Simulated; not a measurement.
NaHO in space group Cmcm (No. 63; Na on 4c, H on 4c, O on 4c) under volume change, the unnamed program at the PBEsol level (PAW), shape and atoms relaxed at each volume.

```csv
V (Å³/atom),E − E(relaxed) (meV/atom),P (GPa),gap on the k-mesh (eV)
9.475,8.9,3.46,3.34
9.787,…,…,…
10.100,0.8,0.89,3.10
10.412,0.0,0.00,2.99
10.725,0.7,-0.65,2.89
11.037,…,…,…
11.349,4.8,-1.35,2.70
```

Problem. What belongs in the gaps?

Solution. 
- 9.787, E − E(relaxed) (meV/atom): 3.6
- 9.787, P (GPa): 2.04
- 9.787, gap on the k-mesh (eV): 3.21
- 11.037, E − E(relaxed) (meV/atom): 2.4
- 11.037, P (GPa): -1.11
- 11.037, gap on the k-mesh (eV): 2.79

Problem. What does a third-order Birch–Murnaghan fit give for V₀, B₀ and B′?

Solution. V₀ = 10.42 Å³/atom, B₀ = 24.4 GPa, B′ = 9.1.

Problem. How does the gap respond to pressure near equilibrium?

Solution. dE_g/d ln V ≈ -3.5 eV, so dE_g/dP = −(dE_g/d ln V)/B₀ ≈ 140 meV/GPa (for the gap sampled on this mesh).

The workflow started from a Materials Project entry (that database holds measured and hypothetical structures alike); the Crystallography Open Database copy checked does not list it. COD files the formula under space group No. 11. Its standing as an ambient phase is unchecked. The PBEsol relaxation kept the symmetry of its start; its stability against distortions is not shown here.

Potentials: the later of the program's two PAW sets.
